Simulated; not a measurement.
**Two-dimensional SnC$_{2}$, first-principles data**

SnC$_{2}$:
```
CELL_PARAMETERS angstrom
      4.99061     0.00000     0.00000
      0.00000     4.99061     0.00000
      0.00000     0.00000    29.00000
ATOMIC_POSITIONS crystal
  Sn 0.00000 0.00000 0.50000
  Sn 0.50000 0.50000 0.50000
  C  0.09440 0.59440 0.52369
  C  0.90560 0.40560 0.52369
  C  0.59440 0.90560 0.47631
  C  0.40560 0.09440 0.47631
```
Free-standing layer in the xy plane with vacuum along z and no interaction between images.

Method: the unnamed program at the r²SCAN+D4 level (PAW). Lattice and atoms are relaxed at this level; other levels are named.

**Structure**

```
Item                                        Result
-------------------------------------  -----------
In-plane lattice                       a = 4.991 Å
Distance between the outermost nuclei       1.37 Å
```

**Electronic structure**

```
Property                                                                                                                                  Result
-------------------------------------------------------------------------------------------------------  ---------------------------------------
Band gap                                                                                                                      0.92 eV (indirect)
Valence-band maximum                                                                                                                        at Γ
Conduction-band minimum                                                                                  on the M–Γ line, 48 % of the way from M
Ionisation potential (Kohn–Sham)                                                                                                         4.20 eV
Electron affinity (Kohn–Sham)                                                                                                            3.28 eV
Electron effective mass, in the valley on the M–Γ line, 48 % of the way from M                                                           0.65 mₑ
Hole effective mass, in the valley at Γ                                                                                                  0.42 mₑ
Electron effective mass with spin–orbit coupling, in the valley on the M–Γ line, 49 % of the way from M                                  0.75 mₑ
Gap with spin–orbit coupling                                                                                                             0.91 eV
HSE06 gap on the r²SCAN+D4 cell                                                                                                          1.41 eV
HSE06 ionisation potential                                                                                                               4.37 eV
```

Space group P-42_1m (buckled pentagonal (penta-graphene)-type). The layer was typed in or built on a layer type; whether it exists free-standing was not checked. The r²SCAN+D4 relaxation kept the symmetry of its start; its stability against distortions is not shown here. Scalar-relativistic: spin–orbit coupling is off unless named, which matters more the heavier the elements.

Potentials: the later of the program's two PAW sets.
